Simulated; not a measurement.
Cs$_{2}$SnI$_{6}$ in space group Fm-3m (No. 225; Cs on 8c, Sn on 4a, I on 24e) under volume change, PBEsol in a plane-wave PAW code, shape and atoms relaxed at each volume.

```csv
V (Å³/atom),E − E(relaxed) (meV/atom),P (GPa)
38.997,16.1,1.52
40.282,6.5,0.88
41.568,1.5,0.37
42.853,0.0,0.00
44.139,1.2,-0.29
45.425,4.5,-0.49
46.710,9.2,-0.67
```

Problem. What does a third-order Birch–Murnaghan fit give for V₀, B₀ and B′?

Solution. V₀ = 42.85 Å³/atom, B₀ = 11.1 GPa, B′ = 8.3.

The PBEsol relaxation kept the symmetry of its start. Scalar-relativistic: spin–orbit coupling is off unless named, which matters more the heavier the elements.

Potentials: the later of the program's two PAW sets.
